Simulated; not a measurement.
# How far is this AlRu4 from the hull?

Theory: DFT PBE, scalar-relativistic, plane waves, PAW. All cells share a 420 eV cutoff and Γ-centred k meshes spaced about 0.3 Å⁻¹ or finer (0.25 for metals, 2π included). No spin polarisation.

The zero of energy is the elements' standard structures at the same level; no fitted shifts are applied.

All energies are static (0 K, no zero-point motion).

The competitors are the elements and 6 reference phases of this chemical system (from databases or known types: Al13Ru4, Al2Ru, Al3Ru, Al3Ru2, Al6Ru, AlRu), relaxed at the same level; other known phases may be missing.

The candidate was reached from: a cell proposed by chemical analogy.

```
Al Ru
1.0
     2.75021    0.00000    0.00000
    -1.37511    2.38175    0.00000
     0.00000    0.00000   10.59233
Al Ru
1 4
Direct
  0.00000 0.00000 0.00000
  0.33333 0.66667 0.20000
  0.66667 0.33333 0.80000
  0.66667 0.33333 0.40191
  0.33333 0.66667 0.59809
```

The lowest competing mixture at this composition:

| phase | space group | source | share of atoms | ΔE_f (eV/atom) |
| --- | --- | --- | --- | --- |
| Ru | - | element | 0.6000 | 0.000 |
| AlRu | Pm-3m (No. 221) | Materials Project | 0.4000 | -0.638 |

Q: What are the hull's energy here, the candidate's formation energy and its margin?

A: The hull lies at -0.255 eV/atom, the weighted sum of the last column. The candidate has -0.126 eV/atom, which is 129 meV/atom above it. The candidate matches no cell in the subsets of the Crystallography Open Database and the Materials Project at hand. It is metastable at best. Phonons aren't part of this comparison.
